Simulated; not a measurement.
## RaHg₂, relaxed from a MoPt2-type start to space group I4/mmm (read at 0.02 Å)

Method: PBEsol, scalar-relativistic; no spin polarisation; PAW, 600 eV, 10×10×10 k-mesh, Gaussian smearing of 0.05 eV; PAW files: the program's generated set soft_2.

```xyz
3
Lattice="-2.0827 2.0831 5.5016 2.0827 -2.0831 5.5016 2.0827 2.0831 -5.5016" Properties=species:S:1:pos:R:3 pbc="T T T"
Ra    0.0000    0.0000    0.0000
Hg    0.0000    0.0000    7.5351
Hg    0.0000    0.0000    3.4681
```

The start was a prototype's sites filled with these elements, not a measured cell.

The cell is relaxed to zero pressure at this level.

Path: Γ–X–P–N–Γ–M–S | S0–Γ | X–R | G–M, with Γ = (0.000, 0.000, 0.000), X = (0.000, 0.000, 0.500), P = (0.250, 0.250, 0.250), N = (0.000, 0.500, 0.000), M = (0.500, 0.500, -0.500), S = (0.286, 0.714, -0.286), S0 = (-0.286, 0.286, 0.286), R = (-0.072, 0.072, 0.500), G = (0.500, 0.500, -0.072) in reciprocal vectors of the calculation's cell.

Problem. Is it a metal or an insulator, and if it has a gap, where are the band edges on this path?

Solution. A metal: bands cross the Fermi level.

Levels between -4 and 4 eV from the Fermi level at the path's named points:
| point | below E_F (eV) | above E_F (eV) |
| --- | --- | --- |
| Γ | -1.70 -1.17 | 1.04 1.53 1.53 |
| X | -3.98 -2.80 -1.65 -0.35 | 0.21 1.77 |
| P | -3.95 -2.96 -1.14 -1.14 | 1.07 2.47 3.04 3.04 |
| N | -0.48 | 0.73 1.35 2.51 |
| M |  | 1.08 2.33 2.69 2.69 3.72 3.84 |
| S | -3.84 -1.26 | 1.25 1.52 2.42 |
| S0 | -3.85 -1.26 | 1.25 1.52 2.42 |
| R and G | -3.89 -3.46 -0.73 -0.26 | 0.24 1.84 3.69 3.88 |

For elements this heavy, spin–orbit coupling would shift levels and gaps; it isn't included here.

Time and hardware: the PBEsol single point behind this (3 atoms in its input) took 64 s on 4 threads (processor not recorded). The program was a development build.
